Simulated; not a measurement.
Total density of states per atom from the unnamed program at the PBEsol level (PAW), in 0.25 eV bins, energy from the Fermi level:

```tsv
E (eV)	states/eV/atom
-7.85	0.00
-7.60	0.02
-7.35	0.04
-7.10	0.05
-6.85	0.07
-6.60	0.08
-6.35	0.10
-6.10	0.11
-5.85	0.12
-5.60	0.14
-5.35	0.19
-5.10	0.28
-4.85	0.43
-4.60	0.83
-4.35	0.82
-4.10	0.88
-3.85	0.91
-3.60	1.07
-3.35	1.23
-3.10	1.15
-2.85	1.40
-2.60	1.18
-2.35	0.99
-2.10	1.02
-1.85	1.13
-1.60	1.14
-1.35	1.26
-1.10	1.32
-0.85	1.07
-0.60	1.03
-0.35	0.99
-0.10	1.12
0.15	0.80
0.40	0.82
0.65	0.94
0.90	0.76
1.15	0.96
1.40	1.20
1.65	1.23
1.90	1.14
2.15	1.08
2.40	0.89
2.65	0.76
2.90	0.73
3.15	0.58
```

Question: Which of these materials gives this?
A. TaC, P-6m2 (Ta on 1a, C on 1d)
B. TaMo, Cmcm (Ta on 4c, Mo on 4c)
C. TaAs, I4_1md (Ta on 4a, As on 4a)
D. Ta, bcc (W type)

Answer: B, TaMo, Cmcm (Ta on 4c, Mo on 4c). Within 0.5 eV of the Fermi level: Mo 4d 46 %, Ta 5d 41 %. Projections are on Löwdin-orthogonalised atomic valence shells; empty p or d shells of many metals are not among them.

The start of the workflow was typed in or built on a structure type; neither database checked (COD, Materials Project) lists it. Whether it is the stable phase at ambient conditions was not checked. The PBEsol relaxation kept the symmetry of its start; whether a distortion lowers the energy is not shown. No spin polarisation was allowed. Its formation energy is positive at this level, so the cell may be metastable or incomplete. Scalar-relativistic: spin–orbit coupling is off unless named, which matters more the heavier the elements.

Potentials: the earlier of the program's two PAW sets. The files were generated under PBE; for other functionals the program regenerates the frozen cores, and for LDA and PBEsol the local potential too.
